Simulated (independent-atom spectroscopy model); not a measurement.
Simulated: angle-resolved photoelectron peak ratio of a uniform film on a substrate, with effective attenuation lengths from TPP-2M inelastic mean free paths (nominal band gaps) corrected for elastic scattering by the single-scattering albedo, Dirac-Hartree-Slater cross sections, magic-angle geometry in the dipole approximation. Angles are from the surface normal. Film TiO₂ (3.98 g/cm³) on GaAs (5.32 g/cm³), photon energy 1486.7 eV, peaks O 1s (film) and Ga 2p3/2 (substrate).

Attenuation lengths: 1.77 nm for the film peak in the film, 0.812 nm for the substrate peak in the film and 0.826 nm in the substrate.

Q: The model is R = R∞·[1 − exp(−d/(L_f cos θ))]/exp(−d/(L_s cos θ)), with L_f and L_s the lengths of the film and substrate peaks in the film, and R∞ = 0.7956 the ratio of the two bulk signals. How thick is the film?

```csv
emission angle (°),film/substrate ratio
0,1.42
10,1.47
20,1.62
30,1.94
40,2.59
45,3.15
50,4.05
55,5.58
```

A: d = 1.1 nm. At normal emission 1 − exp(−d/L_f) = 0.462 and exp(−d/L_s) = 0.258, which gives R ≈ 1.42.
